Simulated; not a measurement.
CaO:
```cif
data_Ca2O2
_chemical_formula_sum 'Ca2 O2'
_space_group_name_H-M_alt 'P 1'
_space_group_IT_number 1
_cell_length_a 4.14940
_cell_length_b 4.14940
_cell_length_c 3.20749
_cell_angle_alpha 90.000
_cell_angle_beta 90.000
_cell_angle_gamma 90.000
loop_
_space_group_symop_operation_xyz
  'x, y, z'
loop_
_atom_site_label
_atom_site_type_symbol
_atom_site_fract_x
_atom_site_fract_y
_atom_site_fract_z
_atom_site_occupancy
Ca1 Ca 0.50000 0.00000 0.28532 1
Ca2 Ca 0.00000 0.50000 0.71468 1
O1 O 0.00000 0.00000 0.00000 1
O2 O 0.50000 0.50000 0.00000 1
```

Relaxed with PBEsol.

Give the optical modes at the zone centre with their infrared activity from DFPT, PBEsol in a plane-wave PAW code.

Transverse frequencies, without the LO–TO term; a row sums one degenerate level.

| ω (cm⁻¹) | degeneracy | IR ((D/Å)²/amu) | activity | symmetry |
|---|---|---|---|---|
| 70 | 1 | 0.00 | IR-inactive | B1g |
| 198 | 1 | 0.00 | IR-inactive | A1g |
| 272 | 2 | 0.00 | IR-inactive | Eg |
| 275 | 1 | 14.12 | IR | A2u |
| 320 | 2 | 54.03 | IR | Eu |
| 434 | 2 | 0.00 | IR-inactive | Eg |

How high does the top mode go among those that the LO–TO term moves?

586 cm⁻¹ for q along x, 586 cm⁻¹ for q along y, 472 cm⁻¹ for q along z.

Space group P4/nmm. The start of the workflow was typed in or built on a structure type; neither database checked (COD, Materials Project) lists it. It is not the phase usual at ambient conditions (space group No. 225). The cell was relaxed with PBEsol under the symmetry of its start. At this level the phase is dynamically unstable (imaginary phonons). The volume moved by -18 % from the start of the relaxation.

Potentials: the earlier of the program's two PAW sets. The files were generated under PBE; for other functionals the program regenerates the frozen cores, and for LDA and PBEsol the local potential too.
